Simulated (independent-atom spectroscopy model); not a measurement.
# X-ray reflectivity of V / Ru / C / Pd / Si

Calculated: specular X-ray reflectivity by Parratt recursion with Névot-Croce roughness and Henke factors; no beam divergence or background; θ is the grazing angle of incidence, not 2θ. Photon energy 8047.8 eV; layers from the top.

```
layer  density (g/cm³)  thickness (nm)  roughness of its top (nm)
    V              5.3            13.2                       0.31
   Ru            11.78            1.77                       0.53
    C              1.9            18.8                       0.56
   Pd            11.48            26.4                       0.67
   Si             2.33       substrate                       0.36
```

(θ (°), log₁₀ R): (0.070, -0.02), (0.090, -0.02), (0.110, -0.03), (0.130, -0.04), (0.150, -0.04), (0.170, -0.05), (0.190, -0.06), (0.210, -0.07), (0.230, -0.09), (0.250, -0.12), (0.270, -0.10), (0.290, -0.14), (0.310, -0.18), (0.330, -0.28), (0.350, -0.58), (0.370, -1.26), (0.390, -0.34), (0.410, -0.49), (0.430, -0.69), (0.450, -0.53), (0.470, -0.52), (0.490, -0.70), (0.510, -0.93), (0.530, -2.50), (0.550, -1.56), (0.570, -1.53), (0.590, -1.35), (0.610, -1.17), (0.630, -1.32), (0.650, -1.63), (0.670, -1.91), (0.690, -1.73), (0.710, -1.48), (0.730, -1.65), (0.750, -2.74), (0.770, -2.11), (0.790, -1.72), (0.810, -1.85), (0.830, -1.91), (0.850, -1.70), (0.870, -1.72), (0.890, -2.04), (0.910, -2.63), (0.930, -3.59), (0.950, -3.01), (0.970, -2.58), (0.990, -2.85), (1.010, -3.48), (1.030, -2.28), (1.050, -1.98), (1.070, -2.06), (1.090, -2.37), (1.110, -2.41), (1.130, -2.34), (1.150, -2.61), (1.170, -3.57), (1.190, -3.62), (1.210, -3.16), (1.230, -3.14), (1.250, -3.22)

The reflectivity stays below one half from 0.35° on. Away from its ends the grid shows 10 minima deeper than 0.02 in log₁₀ R, and log₁₀ R is -3.2 at 1.25°. Above the critical angle this step would barely resolve the fastest fringes.
